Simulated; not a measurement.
A starting guess for SnRu3C:

```yaml
crystal:
  lattice:
    - [4.05270, 0.00000, 0.00000]
    - [0.00000, 4.05270, 0.00000]
    - [0.00000, 0.00000, 4.05270]
  atoms:
    - { symbol: Sn, position: [0.00000, 0.00000, 0.00000] }
    - { symbol: Ru, position: [0.00000, 0.50000, 0.50000] }
    - { symbol: Ru, position: [0.50000, 0.00000, 0.50000] }
    - { symbol: Ru, position: [0.50000, 0.50000, 0.00000] }
    - { symbol: C, position: [0.50000, 0.50000, 0.50000] }
```

Question: What pressure does DFT-PBE with PAW potentials find here?

Answer: 7.4 GPa.

Question: Cell and atoms are relaxed under the start's symmetry. What changes?

Answer: The volume grows by 2.8 % and the energy changes by -8 meV/atom; space group Pm-3m. Structure at the end of this first relaxation, on a coarse k-mesh:
```yaml
crystal:
  lattice:
    - [4.09064, 0.00000, 0.00000]
    - [0.00000, 4.09064, 0.00000]
    - [0.00000, 0.00000, 4.09064]
  atoms:
    - { symbol: Sn, position: [0.00000, 0.00000, 0.00000] }
    - { symbol: Ru, position: [0.00000, 0.50000, 0.50000] }
    - { symbol: Ru, position: [0.50000, 0.00000, 0.50000] }
    - { symbol: Ru, position: [0.50000, 0.50000, 0.00000] }
    - { symbol: C, position: [0.50000, 0.50000, 0.50000] }
```

The start of the workflow was typed in or built on a structure type; neither database checked (COD, Materials Project) lists it. Its standing as an ambient phase is unchecked. Symmetry was held in the PBE relaxation; its stability against distortions is not shown here. The run is not spin-polarised. Spin–orbit coupling is left out wherever it is not named.

Potentials: the later of the program's two PAW sets.
